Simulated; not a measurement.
### Question
Each is relaxed and computed with plane-wave PAW PBE. Which is the only one with a gap?
(A) BP, P4_2/mmc (B on 2c, P on 2e)
(B) AlP, P6_422 (Al on 3c, P on 3d)
(C) InP, NiAs type
(D) MoP, CsCl type

### Answer
B, AlP, P6_422 (Al on 3c, P on 3d). AlP: gap 0.95 eV (indirect); InP: metal; BP: metal; MoP: metal. Constructed cells (a structure type filled with these elements, in neither database checked): BP, P4_2/mmc (B on 2c, P on 2e); MoP, CsCl type; AlP, P6_422 (Al on 3c, P on 3d). Typed or built start, not in the databases checked: InP, NiAs type. Not the usual ambient phase: AlP, P6_422 (Al on 3c, P on 3d); InP, NiAs type; BP, P4_2/mmc (B on 2c, P on 2e); MoP, CsCl type. All cells were relaxed under the symmetry of their starts (and spin orders); stability against distortions was not tested throughout. Rows with no word on spin ran without spin polarisation. Spin–orbit coupling is left out wherever it is not named.

Potentials: the later of the program's two PAW sets.
